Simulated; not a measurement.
CdS:
```yaml
crystal:
  lattice:
    - [0.00000, 2.74738, 2.74738]
    - [2.74738, 0.00000, 2.74738]
    - [2.74738, 2.74738, 0.00000]
  atoms:
    - { symbol: Cd, position: [0.00000, 0.00000, 0.00000] }
    - { symbol: S, position: [0.50000, 0.50000, 0.50000] }
```

Relaxed with PBE. Special points in fractions of this cell's reciprocal vectors: Γ (0.000, 0.000, 0.000); X (0.500, 0.000, 0.500); U (0.625, 0.250, 0.625); K (0.375, 0.375, 0.750); L (0.500, 0.500, 0.500); W (0.500, 0.250, 0.750).

Question: List the band energies nearest the Fermi level at these points for PBE with spin–orbit coupling (plane waves, PAW).

Answer: In eV from the Fermi level; about four levels below and three above (degenerate sets whole), none deeper than 8.9 eV; points with the same levels are listed once.

```csv
k,below,above
Γ,-0.95 -0.95 -0.95 -0.95,0.60 0.60 8.89 8.89 8.89 8.89
X,-2.30 -2.30 0.00 0.00,5.78 5.78 9.46 9.46
U,-3.71 -3.71 -1.63 -1.63,1.84 1.84 6.30 6.30
L,-0.27 -0.27 -0.25 -0.25,3.23 3.23 5.48 5.48
W,-3.38 -3.38 -3.07 -3.07,3.11 3.11 6.41 6.41
```

Space group Fm-3m (rock salt). This is a known high-pressure phase of the composition, computed here at zero pressure and temperature. The cell was relaxed with PBE under the symmetry of its start. At this level the phase is dynamically unstable (imaginary phonons).

Potentials: the later of the program's two PAW sets.
